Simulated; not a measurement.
MgO:
```yaml
crystal:
  lattice:
    - [2.62511, 0.00000, 0.00000]
    - [0.00000, 2.62511, 0.00000]
    - [0.00000, 0.00000, 2.62511]
  atoms:
    - { symbol: Mg, position: [0.00000, 0.00000, 0.00000] }
    - { symbol: O, position: [0.50000, 0.50000, 0.50000] }
```

Relaxed with r²SCAN.

Give charges and volumes of the independent atoms from Bader basins, DFT-r²SCAN with PAW potentials.



| atom | Bader charge (e) | Bader volume (Å³) |
|---|---|---|
| Mg1 | +1.73 | 4.7 |
| O2 | -1.73 | 13.3 |

Space group Pm-3m (CsCl type). This is a known high-pressure phase of the composition, computed here at zero pressure and temperature. The cell was relaxed with r²SCAN under the symmetry of its start. At this level the phase is mechanically unstable.

Potentials: the earlier of the program's two PAW sets. The files were generated under PBE; for other functionals the program regenerates the frozen cores, and for LDA and PBEsol the local potential too.
